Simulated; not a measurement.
## ScPt$_{3}$: computed property card

ScPt$_{3}$:
Space group Pm-3m (No. 221); a = b = c = 4.0048 Å, α = β = γ = 90.00°

| atom | site | symmetry | x | y | z |
|---|---|---|---|---|---|
| Sc | 1a | m-3m | 0.0000 | 0.0000 | 0.0000 |
| Pt | 3c | 4/mm.m | 0.0000 | 0.5000 | 0.5000 |

Space group Pm-3m (No. 221), Cu3Au type; conventional cell a = b = c = 4.0048 Å, α = β = γ = 90.00°.

Method: the unnamed program at the PBE level (PAW). The cell and atoms are relaxed at this level. Other levels are named where they apply.

Cell and energy:

```
Quantity                                                       Value
-----------------------------------------------------  -------------
Volume per atom                                             16.06 Å³
Density                                                  16.29 g/cm³
Formation energy from the elements (no fitted shifts)  -1.05 eV/atom
```

Electronic structure:

```
Item                                                                         Value
------------------------------------  --------------------------------------------
Electronic character                                             metallic (no gap)
Density of states at the Fermi level  0.80 states/eV per atom (mean over ±0.08 eV)
```

The first step of the workflow began from a Materials Project structure, measured or hypothetical; the Crystallography Open Database files this formula in space group No. 221, but the cells were not matched. Whether it is the stable phase at ambient conditions was not checked. Symmetry was held in the PBE relaxation; whether a distortion lowers the energy is not shown. No spin polarisation was allowed. The references are the lowest solids computed at this level, not always the standard phases. Spin–orbit coupling is left out wherever it is not named.

Potentials: the later of the program's two PAW sets.
